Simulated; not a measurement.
Input and command of a calculation (plane waves; scalar-relativistic PAW potentials unless the input names others):

```yaml
crystal:
  lattice:
    - [0.0, 2.6453018025, 2.6453018025]
    - [2.6453018025, 0.0, 2.6453018025]
    - [2.6453018025, 2.6453018025, 0.0]
  atoms:
    - { symbol: Na, position: [0.0, 0.0, 0.0] }
    - { symbol: B, position: [0.5, 0.5, 0.5] }
kpoints:
  mp_grid: { grid: [14, 14, 14] }
hamiltonian:
  xc: pbe
  pseudopotentials: { kind: paw_fr }
scf:
  occupations: { method: gaussian, width: 0.1 }
output:
  forces: true
  eigenvalues: true
  stress: true
magnetization:
  spin_polarized: true
```

```bash
dft run input.yaml --threads 1 --pin off --max-ram 1331MiB --backend cpu --events-out ev --progress --plain --runs-dir out
```

Abridged log:
```
Error: inconsistent input (hamiltonian.pseudopotentials.kind, magnetization.spin_orbit): the fully-relativistic kinds (nc_fr, paw_fr) need magnetization.spin_orbit typed: magnetization: { noncollinear: true, spin_orbit: true } applies the coupling; spin_orbit: false beside nc_fr applies each fully relativistic record as the j-weighted average of its two branches, but reads the scalar-relativistic one where a file holds both, unless the label behind the path ends in -fr, and beside paw_fr reads scalar-relativistic records; without the coupling scalar-relativistic files take the matching kind (n ...
```

Apart from outputs and empty bands, the input differs from a reference run on usual settings in hamiltonian.xc: "pbesol" → "pbe"; hamiltonian.pseudopotentials: not typed → {"kind": "paw_fr"}; magnetization: not typed → {"spin_polarized": true}; basis.ecutwfc: 420 → not typed. The reference, at the same geometry (not necessarily relaxed), gave pressure 0.16 GPa, largest force 0.000 eV/Å, no gap on the mesh. The program refused this input.